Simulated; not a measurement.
CoCl$_{2}$:
```yaml
crystal:
  lattice:
    - [1.71428, 0.98974, 6.18688]
    - [-1.71428, 0.98974, 6.18688]
    - [0.00000, -1.97948, 6.18688]
  atoms:
    - { symbol: Co, position: [0.00000, 0.00000, 0.00000] }
    - { symbol: Cl, position: [0.73839, 0.73839, 0.73839] }
    - { symbol: Cl, position: [0.26161, 0.26161, 0.26161] }
```
The run is spin-polarised; directions of the spins, atom by atom: ↑ 0 0.

Relaxed with PBEsol. Special points in fractions of this cell's reciprocal vectors: Γ (0.000, 0.000, 0.000); T (0.500, 0.500, 0.500); H2 (0.816, 0.184, 0.500); H0 (0.500, -0.184, 0.184); L (0.500, 0.000, 0.000); S0 (0.342, -0.342, 0.000); S2 (0.658, 0.000, 0.342); F (0.500, 0.000, 0.500).

List the band energies nearest the Fermi level at these points for PBEsol in a plane-wave PAW code.

In eV from the Fermi level; about four levels below and three above (degenerate sets whole), none deeper than 8.9 eV; … stands for higher levels left out; points with the same levels are listed once.

```
k                             below           above
----  -----------------------------  --------------
Γ ↑         -2.14 -2.14 -0.31 -0.31     4.04 5.47 …
T ↑         -2.17 -2.17 -0.29 -0.29  5.26 5.52 7.68
H2 ↑        -1.77 -1.72 -0.89 -0.88  5.84 7.19 8.11
L ↑         -2.04 -1.98 -0.73 -0.49  5.15 6.42 7.92
S0 ↑        -1.75 -1.73 -0.90 -0.87  5.85 7.42 7.97
F ↑         -2.04 -2.00 -0.50 -0.42  4.50 5.78 7.45
Γ ↓   -1.89 -1.89 -0.65 -0.65 -0.03  1.68 1.68 4.35
T ↓         -1.92 -1.92 -0.65 -0.65  0.03 1.70 1.70
H2 ↓        -3.23 -0.12 -0.05 -0.01  1.40 1.43 6.37
L ↓         -3.33 -3.15 -0.67 -0.05  0.14 1.51 1.66
S0 ↓  -3.27 -3.26 -0.12 -0.04 -0.03  1.41 1.42 6.37
F ↓         -3.20 -3.19 -0.72 -0.04  0.14 1.57 1.80
```

Space group R-3m. The first step of the workflow began from a Materials Project structure, measured or hypothetical; the Crystallography Open Database files this formula in space group No. 166, but the cells were not matched. Its standing as an ambient phase is unchecked. The cell was relaxed with PBEsol under the symmetry of its start; whether a distortion lowers the energy is not shown. Magnetic state: ferromagnetic, chosen from 4 collinear starts compared on coarse meshes (ties went to the first, and starts can fall back to one state), not a proven ground state. No Hubbard U is applied. A crystal of weakly bound layers computed without a dispersion correction: the cell and the soft elastic constants depend strongly on that. The compound may be a true metal, but semilocal functionals without U, or a wrong spin order, can also close a gap.

Potentials: the earlier of the program's two PAW sets. The files were generated under PBE; for other functionals the program regenerates the frozen cores, and for LDA and PBEsol the local potential too.
